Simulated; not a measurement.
## Computed properties of ScPd3N

ScPd3N:
```
ScPd3N
1.0
    4.14391     0.00000     0.00000
    0.00000     4.14391     0.00000
    0.00000     0.00000     4.14391
Sc Pd N
1 3 1
Direct
  0.00000   0.00000   0.00000
  0.00000   0.50000   0.50000
  0.50000   0.00000   0.50000
  0.50000   0.50000   0.00000
  0.50000   0.50000   0.50000
```

Space group Pm-3m (No. 221), anti-perovskite; conventional cell a = b = c = 4.1439 Å, α = β = γ = 90.00°.

Method: the unnamed program at the PBEsol level (PAW). Structure relaxed to zero pressure with the same functional. Other levels are named where they apply.

Cell and energy:

| Item | Value |
|---|---|
| Volume per atom | 14.23 Å³ |
| Density | 8.83 g/cm³ |
| Formation energy from the elements (no fitted shifts) | -0.27 eV/atom |

Electronic structure:

| Property | Value |
|---|---|
| Electronic character | metallic (no gap) |
| Density of states at the Fermi level | 0.33 states/eV per atom (mean over ±0.08 eV) |
| Gap with spin–orbit coupling | none (metallic) |

Mechanics:

| Quantity | Result |
|---|---|
| Bulk modulus (Birch–Murnaghan fit) | 182 GPa |
| Pressure derivative B′ | 4.8 |
| Elastic constants (relaxed ions, GPa) | C11 = 298, C12 = 124, C44 = 14.1 |
| Mechanical stability | stable (all eigenvalues of C positive) |
| Hill bulk and shear moduli | 182 and 32.3 GPa |
| Young's modulus | 91.4 GPa |
| Poisson's ratio | 0.42 |
| Debye temperature from the elastic constants | 267 K |

Phonons:

| Property | Result |
|---|---|
| Highest zone-centre frequency | 403 cm⁻¹ |
| Zone-centre stability | unstable, softest mode 48i cm⁻¹ |

The start of the workflow was typed in or built on a structure type; neither database checked (COD, Materials Project) lists it. Whether it is the stable phase at ambient conditions was not checked. The PBEsol relaxation kept the symmetry of its start; phonons show weakly imaginary modes. The run is not spin-polarised. As this level gives no gap, shear constants depend on the k-mesh and smearing (Fermi–Dirac, 0.1 eV here). As this level gives no gap, phonon frequencies hold no LO–TO term and depend on the k-mesh and smearing (Fermi–Dirac, 0.1 eV here). The references are the lowest solids computed at this level, not always the standard phases (solids in place of the gases). Spin–orbit coupling is left out wherever it is not named.

Potentials: the earlier of the program's two PAW sets. The files were generated under PBE; for other functionals the program regenerates the frozen cores, and for LDA and PBEsol the local potential too.
